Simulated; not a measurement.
Is this Ga2GeO2 stable against decomposition?

Method: DFT PBE, scalar-relativistic, plane waves, PAW. All cells share a 420 eV cutoff and Γ-centred k meshes spaced at most about 0.3 Å⁻¹ (about 0.25 or finer for metals, 2π included). No spin polarisation.

Energies over the elements count from the elements' standard structures at the same level (O₂ as a molecule), with no fitted energy shifts.

All energies are static (0 K, no zero-point motion). No dispersion correction is applied, so the spacing and binding between layers, chains or molecules are poorly described (Ga2GeO2 P-3m1).

The competitors are the elements and 8 reference phases of this chemical system (from databases or known types: Ga2O, Ga2O3, Ga3Ge, Ga4GeO8, GaGe, GaGe3, GaO, GeO2), relaxed at the same level; other known phases may be missing.

The candidate was reached from: YAl2Si2 type (P-3m1).

```cif
data_structure
_symmetry_space_group_name_H-M 'P 1'
_symmetry_Int_Tables_number 1
_cell_length_a 3.1029
_cell_length_b 3.1029
_cell_length_c 8.9879
_cell_angle_alpha 90.000
_cell_angle_beta 90.000
_cell_angle_gamma 120.000
_cell_volume 74.94
loop_
_atom_site_label
_atom_site_type_symbol
_atom_site_fract_x
_atom_site_fract_y
_atom_site_fract_z
_atom_site_occupancy
Ga1 Ga 0.66667 0.33333 0.25105 1
Ga2 Ga 0.33333 0.66667 0.74895 1
Ge1 Ge 0.00000 0.00000 0.00000 1
O1 O 0.66667 0.33333 0.66729 1
O2 O 0.33333 0.66667 0.33271 1
```

The lowest competing mixture at this composition:

```
phase    space group             source  share of atoms  ΔE_f (eV/atom)
   Ga              -            element          0.1333         -0.0013
   Ge              -            element          0.2000         -0.0032
Ga2O3  C2/m (No. 12)  Materials Project          0.6667          -1.823
```

The lowest database cells of Ga (-0.0013) and Ge (-0.0032) lie slightly below the reference, hence the non-zero entries.

Question: What are the hull's energy here, the candidate's formation energy and its margin?

Answer: The hull lies at -1.216 eV/atom, the weighted sum of the last column. The candidate has -0.954 eV/atom, which is 0.26 eV/atom above it. The candidate matches no cell in the subsets of the Crystallography Open Database and the Materials Project at hand. A phase this far over the hull is unlikely to be made.
